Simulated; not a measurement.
TlI in space group Cmcm (No. 63; Tl on 4c, I on 4c), DFT-PBE with PAW potentials, all energies at zero smearing, with the estimated change up to a 700 eV cutoff added, with one set of potentials and settings (totals compare only within such a set). Cell of 4 atoms (2 Tl, 2 I): -37916.765 eV.

```tsv
element	reference phase	E (eV/atom)
Tl	P6_3/mmc, 2 atoms in the cell	-11444.1498
I	Cmce, 4 atoms in the cell	-7512.9095
```

Formation energy per atom, worked out: (-37916.765 − 2×(-11444.1498) − 2×(-7512.9095))/4 = -0.662 eV/atom (-64 kJ per mol of atoms), at 0 K, without zero-point energy or fitted corrections.

The workflow started from a Materials Project entry (that database holds measured and hypothetical structures alike); the Crystallography Open Database files this formula in space group No. 63, but the cells were not matched. Whether it is the stable phase at ambient conditions was not checked. The cell was relaxed with PBE under the symmetry of its start; its stability against distortions is not shown here. A crystal of weakly bound layers computed without a dispersion correction: the cell and the soft elastic constants depend strongly on that. The references are the lowest solids computed at this level, not always the standard phases. Scalar-relativistic: spin–orbit coupling is off unless named, which matters more the heavier the elements.

Potentials: the later of the program's two PAW sets.
